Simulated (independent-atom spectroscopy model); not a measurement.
Calculated for a thin film: kinematic factor at the mean atomic weight, Rutherford cross section in the laboratory frame with L'Ecuyer screening, area = atoms × cross section. Energy loss, isotope splitting and nuclear resonances are left out, resolution is ideal, and atoms about as light as the ion give no peak. Conditions: 1 MeV ⁴He ions, scattering angle 170°.

Question: Which composition gives this spectrum?

```tsv
energy (keV)	relative intensity
763	100.0
803	74.8
```

In this model the signal per atom, relative to the largest, is 0.764 for the peak at 763, 1.00 for the peak at 803.

A. Ni₃Ge
B. Ni₇Ge₄
C. NiGe
D. Ni₅Ge₂

Answer: B. Assignments: 763 Ni, 803 Ge. Intensity over signal per atom gives Ni 100.0/0.764 ≈ 130, Ge 74.8/1.00 ≈ 75, in the ratio 7 : 4.
